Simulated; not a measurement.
All numbers below come from DFT PBE, scalar-relativistic, plane waves, PAW. Collinear spin where magnetic atoms keep a moment.

A search for CdCo₂Se₃ relaxed 22 candidates briefly (structure types from databases with the species swapped and random cells on Wyckoff sites, of up to 6 atoms) and refined the best few, then tested the leader with opposed magnetic orders.

The zero of energy is the elements' standard structures at the same level; no fitted shifts are applied.

Question: Which structure came out lowest?

Answer: Space group I4/mmm (No. 139), tetragonal, a = 4.288 Å, c = 13.292 Å. Cd is surrounded by 4 Se at 3.03 Å; Co has 5 Se at 2.33–2.36 Å; Se on a site of symmetry -4m2 has 4 Co at 2.36 Å and 4 Se at 3.03 Å; Se on a site of symmetry 4/mmm has 2 Co at 2.33 Å and 4 Cd at 3.03 Å. It came from a random cell (I4/mmm). The next of the refined candidates lies 200 meV/atom higher. Its energy over the elements is −0.03 eV/atom, and it has no gap on the mesh, with no moments. Its phonons weren't computed.

```
Cd Co Se
1.0
    -2.14422    2.14422    6.64592
     2.14422   -2.14422    6.64592
     2.14422    2.14422   -6.64592
Cd Co Se
1 2 3
Direct
  0.00000 0.00000 0.00000
  0.67531 0.67531 0.00000
  0.32469 0.32469 0.00000
  0.75000 0.25000 0.50000
  0.25000 0.75000 0.50000
  0.50000 0.50000 0.00000
```

It is the lowest that this search found, not a proven ground state; larger cells weren't tried, and a mixture of other phases may lie lower. No Hubbard U is applied to the 3d shell of Co. The reference form of Se is held partly by dispersion forces, which this level lacks. The runs of the search kept here took about 180 CPU minutes on Arm Neoverse V1, a shared host. Some candidate types were left out of the draw beforehand, so a known form may be missing.
